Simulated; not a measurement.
# How the vibrations of AlCu₃ change with volume

All numbers below come from an electronic-structure code, DFT LDA, scalar-relativistic, plane waves, PAW. Plane waves to 420 eV; Γ-centred k mesh 12×12×12; Fermi-Dirac smearing of 0.15 eV. No spin polarisation. Phonons by linear response, acoustic sum rule imposed.

The cell, relaxed at this level:
```
CELL_PARAMETERS angstrom
3.58958 0.00000 0.00000
0.00000 3.58958 0.00000
0.00000 0.00000 3.58958
ATOMIC_POSITIONS crystal
Al 0.00000 0.00000 0.00000
Cu 0.50000 0.50000 0.00000
Cu 0.50000 0.00000 0.50000
Cu 0.00000 0.50000 0.50000
```

In a metal, frequencies depend on the k mesh and the smearing, soft modes most. Some empty bands missed the eigensolver's threshold.

Cells at 0.98 and 1.02 times the equilibrium volume were relaxed in shape and atoms as far as symmetry leaves them free; γ = −d ln ν / d ln V, modes matched by rank. Linear response on a 2×2×2 q mesh; q in fractions of the reciprocal vectors.

Q: Give the frequencies (cm⁻¹) at the three volumes and the mode Grüneisen parameters.

A:
```
                q  0.98 V    V  1.02 V     γ  degeneracy
   0.00 0.00 0.00     176  168     161  2.23           3
   0.00 0.00 0.00     213  203     195  2.21           3
   0.00 0.00 0.00     324  311     299  2.01           3
  0.00 0.00 -0.50     135  129     124  2.00           2
  0.00 0.00 -0.50     150  143     137  2.16           2
  0.00 0.00 -0.50     166  159     152  2.18           1
  0.00 0.00 -0.50     175  167     160  2.36           1
  0.00 0.00 -0.50     197  189     181  2.09           1
  0.00 0.00 -0.50     215  205     195  2.45           2
  0.00 0.00 -0.50     305  293     282  1.98           2
  0.00 0.00 -0.50     314  303     292  1.80           1
 0.00 -0.50 -0.50     123  119     114  1.92           1
 0.00 -0.50 -0.50     134  130     126  1.51           1
 0.00 -0.50 -0.50     143  138     133  1.81           2
 0.00 -0.50 -0.50     171  163     155  2.43           2
 0.00 -0.50 -0.50     173  164     156  2.56           1
 0.00 -0.50 -0.50     226  216     205  2.42           1
 0.00 -0.50 -0.50     227  217     207  2.29           1
 0.00 -0.50 -0.50     296  284     274  1.92           1
 0.00 -0.50 -0.50     323  311     299  1.92           2
-0.50 -0.50 -0.50     121  117     113  1.81           2
-0.50 -0.50 -0.50     135  132     128  1.45           3
-0.50 -0.50 -0.50     146  141     136  1.81           3
-0.50 -0.50 -0.50     264  251     239  2.46           1
-0.50 -0.50 -0.50     337  324     311  2.04           3
```

Q: What pressures hold the two strained cells, and what bulk modulus follows?

A: 3.54 GPa at 0.98 V and -3.16 GPa at 1.02 V, so B = −dP/d ln V ≈ 167 GPa.

Wall times, where recorded: LDA single point (2 runs, 4 atoms), 1.8 to 1.9 s each on 2 threads of Intel Xeon 6975P-C (Granite Rapids); LDA cell relaxation (4 atoms), 29 s on one thread of Intel Xeon Platinum 8488C (Sapphire Rapids); LDA phonon run (3 runs), 4.3 to 4.9 min each on 2 threads of Intel Xeon 6975P-C (Granite Rapids). Launch command of the longest: `dft run input.yaml --threads 2 --pin off --max-ram 6144MiB --backend cpu --events-out ev --progress --plain --runs-dir out`. The times give a sense of scale, and aren't a controlled comparison. The hosts were shared, and the program was a development build.
